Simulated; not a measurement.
Computed with an electronic-structure code, DFT PBE, scalar-relativistic, plane waves, PAW. No spin polarisation.

A search for ZrInSe₃ relaxed 22 candidates briefly (structure types from databases with the species swapped, cells proposed by chemical analogy and random cells on Wyckoff sites, of up to 10 atoms) and refined the best few.

The zero of energy is the elements' standard structures at the same level; no fitted shifts are applied.

Question: What did the search find?

Answer: A cell of the ilmenite type. Space group R-3 (No. 148), trigonal, a = 6.909 Å, c = 19.543 Å. Around Zr lie 6 Se at 2.68–2.74 Å; around In lie 3 Se at 2.80 Å and 3 Se at 3.06 Å; Se has 2 Zr at 2.68–2.74 Å, 1 In at 2.80 Å and 1 In at 3.06 Å. It came from a cell proposed by chemical analogy (R-3). The next of the refined candidates lies 14 meV/atom higher, a margin that mesh noise or the functional's error could turn. Its energy over the elements is −0.91 eV/atom, and it has no gap on the mesh. Its phonons weren't computed.

```cif
data_structure
_symmetry_space_group_name_H-M 'P 1'
_symmetry_Int_Tables_number 1
_cell_length_a 7.6386
_cell_length_b 7.6386
_cell_length_c 7.6386
_cell_angle_alpha 53.777
_cell_angle_beta 53.777
_cell_angle_gamma 53.777
_cell_volume 269.31
loop_
_atom_site_label
_atom_site_type_symbol
_atom_site_fract_x
_atom_site_fract_y
_atom_site_fract_z
_atom_site_occupancy
Zr1 Zr 0.84110 0.84110 0.84110 1
Zr2 Zr 0.15890 0.15890 0.15890 1
In1 In 0.63743 0.63743 0.63743 1
In2 In 0.36257 0.36257 0.36257 1
Se1 Se 0.96334 0.56846 0.21497 1
Se2 Se 0.21497 0.96334 0.56846 1
Se3 Se 0.56846 0.21497 0.96334 1
Se4 Se 0.03666 0.43154 0.78502 1
Se5 Se 0.78502 0.03666 0.43154 1
Se6 Se 0.43154 0.78502 0.03666 1
```

It is the lowest that this search found, not a proven ground state; larger cells weren't tried, and a mixture of other phases may lie lower. The reference form of Se is held partly by dispersion forces, which this level lacks. The runs of the search kept here took about 280 CPU minutes on Intel(R) Xeon(R) Processor @ 2.50GHz (Skylake/Cascade Lake), a shared host. Some types were kept out of the candidates beforehand, so the set may lack a known form.
